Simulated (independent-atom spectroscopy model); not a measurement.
X-ray fluorescence of Y₃Cu₃Sb₄

Material: Y₃Cu₃Sb₄, density 7.162 g/cm³ (from a DFT-relaxed cell). Calculated with the Sherman equation for a thick sample under monochromatic light: primary fluorescence only, ideal detector. Only a fixed set of main lines is modelled (Kα, Kβ; from Sc Lℓ, Lη, Lα, Lβ1-4,6,15, Lγ1-3; from Gd Mα and Mβ, which are rough), and Siegbahn partners within 80 eV are merged at their weighted mean. Lines under 1 keV or 0.3 % are left out.

Input settings:

```yaml
task: "xrf"
elements: ["Y", "Cu", "Sb"]
counts: [3, 3, 4]
density: 7.162   # g/cm^3
photon_energy: 8.048   # keV
incidence_angle: 30   # deg
take_off_angle: 60   # deg
```

Conditions: 8.048 keV photons, incidence 30°, take-off 60° from the surface.

| energy (keV) | assignment | relative intensity | depth (μm) |
| --- | --- | --- | --- |
| 1.922 | Y Lα1,2 | 5.1 | 0.60 |
| 1.996 | Y Lβ1 | 2.6 | 0.65 |
| 2.068 | Y Lβ3,4 | 0.68 | 0.69 |
| 3.188 | Sb Lℓ | 3.0 | 1.1 |
| 3.437 | Sb Lη | 1.4 | 1.2 |
| 3.604 | Sb Lα1,2 | 100.0 | 1.3 |
| 3.844 | Sb Lβ1 | 58.5 | 1.5 |
| 3.915 | Sb Lβ3,4 | 23.3 | 1.5 |
| 3.980 | Sb Lβ6 | 0.91 | 1.6 |
| 4.101 | Sb Lβ2,15 | 15.5 | 1.6 |
| 4.349 | Sb Lγ1 | 6.5 | 1.3 |
| 4.600 | Sb Lγ2,3 | 3.8 | 1.2 |

The depth is the 1/e sampling depth of each line in this geometry.

No peak is listed for Cu: its lines are not excited, lie outside the range or fall under the cut.
